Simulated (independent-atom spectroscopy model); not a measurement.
Calculated thin-foil intensities (RBEB ionisation, xraylib yields and rates) for an ideal detector. Only a fixed set of main lines is modelled (Kα, Kβ; from Sc Lℓ, Lη, Lα, Lβ1-4,6,15, Lγ1-3; from Gd Mα and Mβ, which are rough), and Siegbahn partners within 80 eV are merged at their weighted mean. Lines under 0.5 % are left out. Conditions: 300 keV beam, spectrum up to 20 keV.

Q: Every element of the compound shows at least one peak. Which elements are present, and in what ratio?

| energy (keV) | relative intensity |
| --- | --- |
| 2.634 | 2.1 |
| 2.806 | 0.64 |
| 2.911 | 100.0 |
| 2.984 | 57.2 |
| 3.054 | 56.5 |
| 3.151 | 21.8 |
| 3.223 | 5.4 |
| 3.348 | 5.2 |
| 3.520 | 2.0 |
| 3.747 | 0.96 |
| 10.871 | 3.2 |
| 12.500 | 5.5 |
| 12.651 | 48.7 |
| 14.601 | 0.81 |
| 15.191 | 2.4 |
| 15.226 | 11.1 |
| 15.711 | 17.9 |
| 15.931 | 2.3 |
| 18.405 | 3.9 |
| 18.734 | 0.64 |
| 18.922 | 0.68 |

In this model the signal per atom, relative to the largest, is 0.572 for the peak at 2.984, 1.00 for the peak at 2.911.

A: AcAg. Assignments: 2.634 Ag Lℓ, 2.806 Ag Lη, 2.911 Ac Mα1,2, 2.984 Ag Lα1,2, 3.054 Ac Mβ, 3.151 Ag Lβ1, 3.223 Ag Lβ3,4, 3.348 Ag Lβ2,15, 3.520 Ag Lγ1, 3.747 Ag Lγ2,3, 10.871 Ac Lℓ, 12.500 Ac Lα2, 12.651 Ac Lα1, 14.601 Ac Lβ6, 15.191 Ac Lβ4, 15.226 Ac Lβ2,15, 15.711 Ac Lβ1, 15.931 Ac Lβ3, 18.405 Ac Lγ1, 18.734 Ac Lγ2, 18.922 Ac Lγ3. Intensity over signal per atom gives Ag 57.2/0.572 ≈ 100, Ac 100.0/1.00 ≈ 100, in the ratio 1 : 1.
